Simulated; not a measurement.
**Question.** Write an input for a single-point calculation of RaSi with PBE (scalar-relativistic), a cutoff of 600 eV (density cutoff 5 times that), a Γ-centred 6×6×6 mesh and Gaussian smearing of 0.05 eV, without spin polarisation. Forces, stress and eigenvalues are wanted. The structure:
```
CELL_PARAMETERS angstrom
4.2888479727 0.0000000000 0.0000000000
0.0000000000 4.2888479727 0.0000000000
0.0000000000 0.0000000000 4.2888479727
ATOMIC_POSITIONS crystal
Ra 0.0000000000 0.0000000000 0.0000000000
Si 0.5000000000 0.5000000000 0.5000000000
```

**Answer.** 
```yaml
crystal:
  lattice:
    - [4.2888479727, 0.0, 0.0]
    - [0.0, 4.2888479727, 0.0]
    - [0.0, 0.0, 4.2888479727]
  atoms:
    - { symbol: Ra, position: [0.0, 0.0, 0.0] }
    - { symbol: Si, position: [0.5, 0.5, 0.5] }
basis:
  ecutwfc: 600
  ecutrho_ratio: 5
kpoints:
  mp_grid: { grid: [6, 6, 6] }
hamiltonian:
  xc: pbe
scf:
  occupations: { method: gaussian, width: 0.05 }
output:
  forces: true
  stress: true
  eigenvalues: true
```

Run as written, it has 24 valence electrons, 2601 plane waves at Γ, 48 symmetry operations and 20 irreducible k-points; it took 7 SCF iterations in all. 

The cell came from substitution into a structure type; whether the compound takes it is for experiment to say.

Time and hardware: the PBE single point behind this (2 atoms in its input) took 2.5 s (wall time) on 2 threads (processor not recorded). The program was a development build.
